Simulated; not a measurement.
ZnHgS2:
```
ZnHgS2
1.0
    1.95245     1.12725     6.47931
   -1.95245     1.12725     6.47931
    0.00000    -2.25450     6.47931
Zn Hg S
1 1 2
Cartesian
  0.00000   0.00000   9.73801
  0.00000   0.00000  19.36712
  0.00000   0.00000  16.88983
  0.00000   0.00000   7.45964
```

Relaxed with LDA. Special points in fractions of this cell's reciprocal vectors: Γ (0.000, 0.000, 0.000); T (0.500, 0.500, 0.500); H2 (0.813, 0.187, 0.500); H0 (0.500, -0.187, 0.187); L (0.500, 0.000, 0.000); S0 (0.343, -0.343, 0.000); S2 (0.657, 0.000, 0.343); F (0.500, 0.000, 0.500).

Problem. List the band energies nearest the valence-band maximum at these points for DFT-LDA with PAW potentials.

Solution. In eV from the valence-band maximum; about four levels below and three above (degenerate sets whole), none deeper than 8.9 eV; points with the same levels are listed once.

```csv
k,below,above
Γ,-1.49 -1.49 -0.40 0.00 0.00,0.33 2.36 5.64
T,-1.29 -1.29 -0.27 -0.27,2.09 2.19 4.94
H2,-3.58 -2.81 -2.06 -1.89,3.05 4.05 5.04
L,-2.94 -2.79 -2.39 -1.42,3.15 3.52 4.71
S0,-3.68 -2.77 -2.15 -1.87,3.09 4.31 4.91
F,-2.80 -2.62 -1.31 -0.91,1.77 2.94 3.32
```

Space group R3m. The first step of the workflow began from a Materials Project structure, measured or hypothetical; the Crystallography Open Database copy checked does not list it. Whether it is the stable phase at ambient conditions was not checked. The LDA relaxation kept the symmetry of its start; of distortions, only those at the zone centre were tested. Scalar-relativistic: spin–orbit coupling is off unless named, which matters more the heavier the elements.

Potentials: the later of the program's two PAW sets.
